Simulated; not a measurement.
FeTe$_{2}$ (Pnnm), relaxed with PBE (plane waves, PAW): a = 5.257 Å, b = 6.257 Å, c = 3.896 Å, α = 90.00°, β = 90.00°, γ = 90.00°.

| Item | Result |
|---|---|
| gap (eV) | 0.07 |
| ΔH_f (eV/atom) | -0.17 |

Task: The same phase is relaxed and computed with PBEsol in the same code. What are the cell and these values now?

Result: a = 5.1706 Å, b = 6.1608 Å, c = 3.8365 Å, α = β = γ = 90.00°.

* **gap (eV)**: 0.02
* **ΔH_f (eV/atom)**: -0.26

Standing as an ambient phase not checked: FeTe2, Pnnm (Fe on 2a, Te on 4g). All cells were relaxed under the symmetry of their starts (and spin orders); stability against distortions was not tested throughout. Rows with no word on spin ran without spin polarisation. Spin–orbit coupling is left out wherever it is not named.

Potentials: the later of the program's two PAW sets.

The program is a plane-wave DFT code.

Formation energies count from the lowest solids of the elements computed at the same level, not from gases.
